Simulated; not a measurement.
Polymorphs of TaS$_{2}$, each relaxed with the unnamed program at the LDA level (PAW):

A: R-3m
a = b = 3.293 Å, c = 17.786 Å, α = β = 90.00°, γ = 120.00°

| atom | site | symmetry | x | y | z |
|---|---|---|---|---|---|
| Ta | 3a | -3m | 0.0000 | 0.0000 | 0.0000 |
| S | 6c | 3m | 0.0000 | 0.0000 | 0.2470 |

B: P6_3/mmc
a = b = 3.270 Å, c = 11.552 Å, α = β = 90.00°, γ = 120.00°

```tsv
atom	site	symmetry	x	y	z
Ta	2b	-6m2	0.0000	0.0000	0.2500
S	4f	3m.	0.3333	0.6667	0.1157
```

C: P6_3/mmc
a = 3.271 Å, b = 3.271 Å, c = 12.957 Å, α = 90.00°, β = 90.00°, γ = 120.00°

```
atom  site  symmetry       x       y       z
----  ----  --------  ------  ------  ------
Ta      2d      -6m2  0.6667  0.3333  0.2500
S       4e       3m.  0.0000  0.0000  0.1303
```

Question: Order them by energy per atom at 0 K (lowest first) at the level LDA.

Answer: B (+0 meV/atom), C (+31 meV/atom), A (+35 meV/atom)

B is the usual ambient phase, 2H-TaS$_{2}$, without its low-temperature charge-density wave. Not the usual ambient phase: A; C. Weakly bound layers, chains or molecules computed without a dispersion correction, so cells and soft constants are ill determined: A; B; C. All cells were relaxed under the symmetry of their starts (and spin orders); stability against distortions was not tested throughout. Rows with no word on spin ran without spin polarisation. Scalar-relativistic: spin–orbit coupling is off unless named, which matters more the heavier the elements.

Energies hold the estimated change up to a 700 eV cutoff; steps of a few meV lie near the error of the meshes.

Potentials: the later of the program's two PAW sets.
